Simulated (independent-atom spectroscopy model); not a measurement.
Sr₄CaLaTl₂Cu₄O₁₄: ion backscattering

Material: Sr₄CaLaTl₂Cu₄O₁₄, density 6.487 g/cm³ (from a DFT-relaxed cell). Calculated for a thin film: kinematic factor at the mean atomic weight, Rutherford cross section in the laboratory frame with L'Ecuyer screening, area = atoms × cross section. Energy loss, isotope splitting and nuclear resonances are left out, resolution is ideal, and atoms about as light as the ion give no peak.

Conditions: 2 MeV ⁴He ions, scattering angle 170°.

```tsv
energy (keV)	assignment	relative intensity	kinematic factor	cross section (b/sr)
725	O	6.1	0.3625	0.0741
1344	Ca	3.0	0.6718	0.515
1557	Cu	25.8	0.7785	1.09
1668	Sr	44.4	0.8340	1.88
1784	La	24.9	0.8919	4.22
1850	Tl	100.0	0.9252	8.48
```

Question: How do the shares of the listed intensity compare with the atomic fractions?

Answer: Tl: 49.0 % of the intensity, 7.7 % of the atoms; Sr: 21.7 % of the intensity, 15.4 % of the atoms; Cu: 12.6 % of the intensity, 15.4 % of the atoms; La: 12.2 % of the intensity, 3.8 % of the atoms; O: 3.0 % of the intensity, 53.8 % of the atoms; Ca: 1.5 % of the intensity, 3.8 % of the atoms. The Rutherford cross section grows roughly as Z².
